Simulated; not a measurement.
SnPd$_{3}$ (Cu3Au type), relaxed with r²SCAN (plane waves, PAW): a = 4.0016 Å, b = 4.0016 Å, c = 4.0016 Å, α = 90.00°, β = 90.00°, γ = 90.00°.

```
Property              Result
--------------------  ------
ΔH_f (eV/atom)         -0.51
B₀ by P(V) fit (GPa)     166
```

The same phase is relaxed and computed with PBE in the same code. What are the cell and these values now?

a = b = c = 4.039 Å, α = β = γ = 90.00°.

- ΔH_f (eV/atom): -0.50
- B₀ by P(V) fit (GPa): 149

Standing as an ambient phase not checked: SnPd3, Cu3Au type. All cells were relaxed under the symmetry of their starts (and spin orders); stability against distortions was not tested throughout. Rows with no word on spin ran without spin polarisation. Spin–orbit coupling is left out wherever it is not named.

Potentials: the later of the program's two PAW sets.

The program is a plane-wave DFT code.

Formation energies count from the lowest solids of the elements computed at the same level, not from gases.
